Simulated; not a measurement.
ZrO2:
```
ZrO2
1.0
    5.12756     0.00000     0.00000
    0.00000     5.21156     0.00000
   -0.88319     0.00000     5.22143
Zr O
4 8
Direct
  0.72285   0.95672   0.79050
  0.27715   0.04328   0.20950
  0.27715   0.45672   0.70950
  0.72285   0.54328   0.29050
  0.07005   0.16344   0.84128
  0.92995   0.83656   0.15872
  0.92995   0.66344   0.65872
  0.07005   0.33656   0.34128
  0.55137   0.25772   0.02052
  0.44863   0.74228   0.97948
  0.44863   0.75772   0.47948
  0.55137   0.24228   0.52052
```

Tensor components refer to the Cartesian frame of this cell.

Q: Give the high-frequency dielectric tensor and the Born effective charge tensors of the independent atoms from DFPT, DFT-PBEsol with PAW potentials.

A: 
ε∞:
```
5.40  0.00  0.17
0.00  5.46  0.00
0.17  0.00  5.06
```
Z* of atom 1 (Zr), rows: field, columns: displacement, in e:
```
 5.51  -0.43   0.23
-0.14   5.52   0.17
 0.23   0.40   4.91
```
Z* of atom 5 (O), rows: field, columns: displacement, in e:
```
-3.06  -1.18  -0.21
-1.46  -2.72   0.68
-0.20   0.70  -2.30
```
Z* of atom 9 (O), rows: field, columns: displacement, in e:
```
-2.46  -0.17  -0.02
-0.22  -2.80  -0.39
-0.04  -0.42  -2.61
```

Space group P2_1/c. The cell was relaxed with PBEsol under the symmetry of its start. No spin polarisation was allowed. Spin–orbit coupling is left out wherever it is not named.

Potentials: the earlier of the program's two PAW sets. The files were generated under PBE; for other functionals the program regenerates the frozen cores, and for LDA and PBEsol the local potential too.
